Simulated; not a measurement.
PbI2:
```cif
data_I2Pb
_chemical_formula_sum 'Pb1 I2'
_space_group_name_H-M_alt 'P 1'
_space_group_IT_number 1
_cell_length_a 8.33028
_cell_length_b 8.33028
_cell_length_c 8.33028
_cell_angle_alpha 32.586
_cell_angle_beta 32.586
_cell_angle_gamma 32.586
loop_
_space_group_symop_operation_xyz
  'x, y, z'
loop_
_atom_site_label
_atom_site_type_symbol
_atom_site_fract_x
_atom_site_fract_y
_atom_site_fract_z
_atom_site_occupancy
Pb1 Pb 0.00000 0.00000 0.00000 1
I1 I 0.74531 0.74531 0.74531 1
I2 I 0.25469 0.25469 0.25469 1
```

Relaxed with PBE.

Problem. Which orbitals make up the states near the band edges in plane-wave PAW PBE?

Solution. Top 1 eV of the valence band: I 5p 94 %. Bottom 1 eV of the conduction band: Pb 6p 75 %, I 5p 16 %. Projections are on Löwdin-orthogonalised atomic valence shells; empty p or d shells of many metals are not among them.

Problem. Tabulate the density of states.

Solution. States/eV per cell of 3 atoms, in 0.25 eV bins, energy from the valence-band maximum.

```csv
E (eV),total,I 5p,Pb 6p,Pb 6s
-7.85,0.00,0.00,0.00,0.00
-7.60,0.00,0.00,0.00,0.00
-7.35,0.00,0.00,0.00,0.00
-7.10,3.88,0.50,0.00,3.28
-6.85,2.65,0.32,0.00,2.13
-6.60,1.47,0.18,0.00,1.11
-6.35,0.00,0.00,0.00,0.00
-6.10,0.00,0.00,0.00,0.00
-5.85,0.00,0.00,0.00,0.00
-5.60,0.00,0.00,0.00,0.00
-5.35,0.00,0.00,0.00,0.00
-5.10,0.00,0.00,0.00,0.00
-4.85,0.00,0.00,0.00,0.00
-4.60,0.00,0.00,0.00,0.00
-4.35,0.00,0.00,0.00,0.00
-4.10,0.00,0.00,0.00,0.00
-3.85,0.00,0.00,0.00,0.00
-3.60,0.00,0.00,0.00,0.00
-3.35,0.00,0.00,0.00,0.00
-3.10,0.00,0.00,0.00,0.00
-2.85,0.00,0.00,0.00,0.00
-2.60,1.41,0.93,0.45,0.00
-2.35,3.28,2.26,0.97,0.00
-2.10,2.82,2.02,0.74,0.01
-1.85,3.65,2.70,0.87,0.02
-1.60,6.03,4.68,1.24,0.02
-1.35,3.36,2.72,0.58,0.01
-1.10,2.65,2.29,0.33,0.01
-0.85,7.15,6.87,0.20,0.02
-0.60,9.93,9.74,0.06,0.05
-0.35,2.29,1.98,0.02,0.27
-0.10,5.44,4.74,0.02,0.65
0.15,0.00,0.00,0.00,0.00
0.40,0.00,0.00,0.00,0.00
0.65,0.00,0.00,0.00,0.00
0.90,0.00,0.00,0.00,0.00
1.15,0.00,0.00,0.00,0.00
1.40,0.00,0.00,0.00,0.00
1.65,0.00,0.00,0.00,0.00
1.90,0.00,0.00,0.00,0.00
2.15,0.00,0.00,0.00,0.00
2.40,0.01,0.00,0.01,0.00
2.65,0.27,0.02,0.22,0.00
2.90,0.65,0.07,0.51,0.00
3.15,1.83,0.30,1.36,0.00
3.40,3.78,0.70,2.78,0.00
3.65,3.85,0.82,2.78,0.00
3.90,6.69,1.64,4.58,0.00
4.15,3.23,0.88,2.09,0.00
4.40,3.70,1.12,2.22,0.00
4.65,0.00,0.00,0.00,0.00
4.90,0.00,0.00,0.00,0.00
5.15,0.00,0.00,0.00,0.00
5.40,0.00,0.00,0.00,0.00
5.65,0.12,0.00,0.00,0.00
5.90,0.86,0.00,0.00,0.00
6.15,1.70,0.01,0.00,0.00
6.40,2.37,0.01,0.01,0.00
6.65,2.29,0.01,0.01,0.00
6.90,1.76,0.01,0.03,0.00
7.15,3.13,0.02,0.05,0.00
```

Space group R-3m. The workflow started from a Materials Project entry (that database holds measured and hypothetical structures alike); the Crystallography Open Database files this formula in space group No. 166, but the cells were not matched. It is not the phase usual at ambient conditions (space group No. 164). The PBE relaxation kept the symmetry of its start; whether a distortion lowers the energy is not shown. The volume lies over 15 % above that of the usual cell of this phase: another minimum, or an error of the functional. A crystal of weakly bound layers computed without a dispersion correction: the cell and the soft elastic constants depend strongly on that. Spin–orbit coupling is left out wherever it is not named.

Potentials: the later of the program's two PAW sets.
